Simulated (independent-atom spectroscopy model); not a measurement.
Cu: calculated X-ray and electron spectroscopy data

Density 8.96 g/cm³ (nominal value); formula mass 63.5 g/mol; mass fractions Cu 100.0 %.

**Electron backscattering and penetration.** Simulated by single-scattering Monte Carlo in a thick homogeneous target (6000 tracks per energy, so values carry statistical noise): Dirac partial-wave elastic cross sections of free atoms and continuous slowing down by the Joy-Luo formula, without straggling or secondary electrons. Tracks are followed down to 3 % of the beam energy or 100 eV, whichever is larger.

Beam tilt 0° from the normal.

```tsv
beam (keV)	backscatter coefficient	mean exit energy / beam energy	depth holding 99 % of tracks (nm)	median deposition depth (nm)	radius holding 90 % of exits (nm)
3	0.31	0.69	51	16	25
15	0.30	0.68	640	200	370
30	0.31	0.69	2000	630	1100
```

**Electron backscattering and penetration.** Simulated by single-scattering Monte Carlo in a thick homogeneous target (6000 tracks per energy, so values carry statistical noise): Dirac partial-wave elastic cross sections of free atoms and continuous slowing down by the Joy-Luo formula, without straggling or secondary electrons. Tracks are followed down to 3 % of the beam energy or 100 eV, whichever is larger.

Beam tilt 60° from the normal.

```
beam (keV)  backscatter coefficient  mean exit energy / beam energy  depth holding 99 % of tracks (nm)  median deposition depth (nm)  radius holding 90 % of exits (nm)
         7                     0.51                            0.76                                160                            42                                100
        30                     0.50                            0.79                               1800                           500                               1100
        50                     0.51                            0.79                               4200                          1200                               2700
```

Timing: of two timed runs behind this, the shorter needed 0.86 s of wall time and the longer 1.7 s, on one thread of Intel Xeon at 2.6 GHz (Ice Lake). The hosts were shared with other jobs.
